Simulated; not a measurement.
AlInSb₂:
```
CELL_PARAMETERS angstrom
      2.23994     1.29323     7.31276
     -2.23994     1.29323     7.31276
      0.00000    -2.58646     7.31276
ATOMIC_POSITIONS crystal
  Al 0.99951 0.99951 0.99951
  In 0.50065 0.50065 0.50065
  Sb 0.12071 0.12071 0.12071
  Sb 0.62914 0.62914 0.62914
```

Relaxed with PBEsol. Special points in fractions of this cell's reciprocal vectors: Γ (0.000, 0.000, 0.000); T (0.500, 0.500, 0.500); H2 (0.812, 0.188, 0.500); H0 (0.500, -0.188, 0.188); L (0.500, 0.000, 0.000); S0 (0.344, -0.344, 0.000); S2 (0.656, 0.000, 0.344); F (0.500, 0.000, 0.500).

Q: List the band energies nearest the valence-band maximum at these points for plane-wave PAW PBEsol.

A: In eV from the valence-band maximum; about four levels below and three above (degenerate sets whole), none deeper than 8.9 eV; points with the same levels are listed once.

| k | below | above |
|---|---|---|
| Γ | -1.15 -1.15 -0.19 0.00 0.00 | 0.41 0.81 2.85 2.85 |
| T | -0.97 -0.97 -0.37 -0.37 | 0.89 1.39 3.32 3.32 |
| H2 | -3.30 -3.06 -1.93 -1.78 | 1.73 2.11 4.34 |
| L | -2.81 -2.75 -1.99 -1.57 | 1.40 2.03 3.76 |
| S0 | -3.40 -3.01 -2.03 -1.75 | 1.61 2.81 3.38 |
| F | -2.35 -2.31 -1.05 -0.99 | 0.64 1.15 1.26 |

Space group R3m. The workflow started from a Materials Project entry (that database holds measured and hypothetical structures alike); the Crystallography Open Database copy checked does not list it. With Al and In taken as one species the cell has the higher symmetry F-43m, so it may be an ordered model of a mixed-site phase. Its standing as an ambient phase is unchecked. Symmetry was held in the PBEsol relaxation; of distortions, only those at the zone centre were tested. Scalar-relativistic: spin–orbit coupling is off unless named, which matters more the heavier the elements.

Potentials: the later of the program's two PAW sets.
